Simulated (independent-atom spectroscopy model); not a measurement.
Calculated thin-foil intensities (RBEB ionisation, xraylib yields and rates) for an ideal detector. Only a fixed set of main lines is modelled (Kα, Kβ; from Sc Lℓ, Lη, Lα, Lβ1-4,6,15, Lγ1-3; from Gd Mα and Mβ, which are rough), and Siegbahn partners within 80 eV are merged at their weighted mean. Lines under 0.5 % are left out. Conditions: 200 keV beam, spectrum up to 20 keV.

Task: Every element of the compound shows at least one peak. Which elements are present, and in what ratio?

```csv
energy (keV),relative intensity
2.270,28.0
2.362,14.7
2.622,100.0
2.816,8.1
3.795,1.8
4.142,0.60
4.285,48.2
4.620,21.5
4.690,8.6
4.935,7.3
5.281,3.3
5.549,1.9
8.953,0.91
10.172,1.8
10.268,15.8
11.931,0.79
12.213,6.1
12.269,3.3
12.390,0.88
14.291,1.2
```

In this model the signal per atom, relative to the largest, is 1.00 for the peak at 2.270, 0.596 for the peak at 2.622, 0.575 for the peak at 4.285.

Result: Cs₃TlCl₆. Assignments: 2.270 Tl Mα1,2, 2.362 Tl Mβ, 2.622 Cl Kα1,2, 2.816 Cl Kβ1,3, 3.795 Cs Lℓ, 4.142 Cs Lη, 4.285 Cs Lα1,2, 4.620 Cs Lβ1, 4.690 Cs Lβ3,4, 4.935 Cs Lβ2,15, 5.281 Cs Lγ1, 5.549 Cs Lγ2,3, 8.953 Tl Lℓ, 10.172 Tl Lα2, 10.268 Tl Lα1, 11.931 Tl Lβ4, 12.213 Tl Lβ1, 12.269 Tl Lβ2,15, 12.390 Tl Lβ3, 14.291 Tl Lγ1. Intensity over signal per atom gives Tl 28.0/1.00 ≈ 28, Cl 100.0/0.596 ≈ 170, Cs 48.2/0.575 ≈ 84, in the ratio 1 : 6 : 3.
